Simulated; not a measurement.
Simulated powder pattern, Cu Kα1, λ = 1.54056 Å (kinematic, ideal powder, no thermal factors, no anomalous dispersion; the 30 strongest lines at most, above 1 %, up to 2θ = 90°):

| 2θ (°) | I/Imax (%) |
|---|---|
| 22.56 | 100 |
| 23.75 | 58 |
| 25.54 | 66 |
| 32.99 | 37 |
| 39.61 | 91 |
| 42.86 | 94 |
| 46.06 | 15 |
| 46.71 | 56 |
| 47.72 | 12 |
| 52.47 | 9.8 |
| 59.78 | 34 |
| 62.33 | 12 |
| 63.69 | 9.8 |
| 66.78 | 24 |
| 67.69 | 8.9 |
| 71.86 | 15 |
| 74.11 | 36 |
| 76.23 | 2.2 |
| 76.90 | 12 |
| 80.52 | 14 |
| 80.71 | 2.9 |
| 85.31 | 9.7 |
| 89.52 | 9.1 |
| 89.70 | 4.4 |

The pattern belongs to a structure relaxed with plane-wave PAW LDA.

Question: Which compound is it?
A. InSb, wurtzite
B. BN, rock salt
C. KMgF3, cubic perovskite
D. Si2Ni, fluorite or antifluorite type

Answer: A, InSb, wurtzite

Question: Give the lattice parameters.

Answer: a = 4.547 Å, c = 7.487 Å.

Space group P6_3mc (wurtzite). The first step of the workflow began from a Materials Project structure, measured or hypothetical; the Crystallography Open Database copy checked does not list it. It is not the phase usual at ambient conditions (space group No. 216). The LDA relaxation kept the symmetry of its start; of distortions, only those at the zone centre were tested. Scalar-relativistic: spin–orbit coupling is off unless named, which matters more the heavier the elements.

Potentials: the later of the program's two PAW sets.
